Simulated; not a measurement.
**SiP2O7: Field gradients at the nuclei**

The cell is a Materials Project structure (computed, not necessarily an observed phase), atoms as given.

Space group P2_1/c (No. 14); a = 4.3452, b = 7.2353, c = 6.3556 Å, β = 103.69°.

| site | Wyckoff | site symmetry | x | y | z |
| --- | --- | --- | --- | --- | --- |
| Si | 2b | -1 | 0.5000 | 0.0000 | 0.0000 |
| P | 4e | 1 | 0.1125 | 0.1115 | 0.3167 |
| O7 | 4e | 1 | 0.3498 | 0.9894 | 0.2369 |
| O11 | 4e | 1 | 0.2637 | 0.2920 | 0.4085 |
| O15 | 4e | 1 | 0.8097 | 0.1425 | 0.1396 |
| O19 | 2c | -1 | 0.0000 | 0.0000 | 0.5000 |

One atom of each set is listed.

Computed with an electronic-structure code: DFT, r2SCAN, plane waves and PAW, scalar-relativistic, 500 eV cutoff, Γ-centred 5×3×4 k-points, Fermi–Dirac smearing 0.02 eV.

Conventions: |V_zz| ≥ |V_yy| ≥ |V_xx|, η = (V_xx − V_yy)/V_zz, C_Q = eQV_zz/h.

17O: I = 5/2, Q = -25.58 mb. Nuclear quadrupole moments: year-2017 set (Pyykkö).

```
site  atoms                                first shell  V_zz (10²¹ V/m²)     η  C_Q (MHz)
  Si      2                         6 O at 1.76–1.84 Å              3.70  0.24          –
   P      4                         4 O at 1.52–1.59 Å              4.98  0.28          –
  O7      4  1 P at 1.53 Å, 1 Si at 1.78 Å, angle 132°             12.74  0.44      -7.88
 O11      4  1 P at 1.52 Å, 1 Si at 1.84 Å, angle 171°             14.23  0.14      -8.80
 O15      4  1 P at 1.53 Å, 1 Si at 1.76 Å, angle 135°             13.01  0.33      -8.05
 O19      2                  2 P at 1.59 Å, angle 180°             17.40  0.05      -10.8
```

At O11 and O19 V_zz points along the line of its two bonds (within 3°) in each case.

Si, P have no stable isotope with a ground-state quadrupole moment in the table, so no C_Q is given.

At this cell the r2SCAN pressure is -7 GPa, so with r2SCAN the cell would shrink if it were relaxed. The entry's cell may itself be off. The largest force is 0.4 eV/Å, so the atoms aren't at the calculated equilibrium and relaxing them would move these values.

Hardware: 1 thread of Arm Neoverse V2 (aarch64; 8 cores open to the job, memory cap 2.5 GiB, no GPU), a shared host with a load of 0.5 a core. Wall time 56 s, CPU time 56 s, peak memory 0.91 GiB.
